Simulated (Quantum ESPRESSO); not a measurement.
```yaml
crystal:
  lattice:
    - [-2.32470, 2.32470, 3.37529]
    - [2.32470, -2.32470, 3.37529]
    - [2.32470, 2.32470, -3.37529]
  atoms:
    - { symbol: H, position: [0.68531, 0.85219, 0.16687] }
    - { symbol: H, position: [0.60219, 0.93531, 0.66687] }
    - { symbol: H, position: [0.68531, 0.51844, 0.83313] }
    - { symbol: H, position: [0.26844, 0.93531, 0.33313] }
    - { symbol: H, position: [0.06469, 0.73156, 0.66687] }
    - { symbol: H, position: [0.14781, 0.31469, 0.83313] }
    - { symbol: H, position: [0.06469, 0.39781, 0.33313] }
    - { symbol: H, position: [0.48156, 0.31469, 0.16687] }
    - { symbol: O, position: [0.76696, 0.76696, 0.00000] }
    - { symbol: O, position: [0.51696, 0.01696, 0.50000] }
    - { symbol: O, position: [0.98304, 0.48304, 0.50000] }
    - { symbol: O, position: [0.23304, 0.23304, 0.00000] }
```
The cell was made here from a computed Materials Project entry: H1 and its equivalents moved by 0.04 Å along (-0.21, 0.00, 0.98), space group kept. The parent is H2O in I4₁/amd; whether this form has been observed was not checked. Stability against distortions was not tested.

A lattice sum over point charges, one formal value an element (H +1, O -2), with no Sternheimer factor, costs far less than a self-consistent run. Taken along the main axis of each site's self-consistent tensor, it gives:

| site | V along that axis, point charges (a.u.) |
|---|---|
| H (atoms 1, 2, 3, 4, 5, 6, …) | -0.694 |

### Question
How do the values of a PBE PAW density (pw.x of a modified build of Quantum ESPRESSO, JTH datasets) with the all-electron reconstruction of Petrilli and co-workers compare?

### Answer
```json
[
 {"site": "H", "Vzz, PAW (a.u.)": "0.452", "PAW over point charges": "-0.7"}
]
```
Along that axis the sign differs on H.  Cores are frozen. Against all-electron runs on small test molecules, this scheme's |Vzz| missed by −3 to +1 % on H, −2 to +6 % on O. Where η passes 0.9 the sign of Vzz means little.
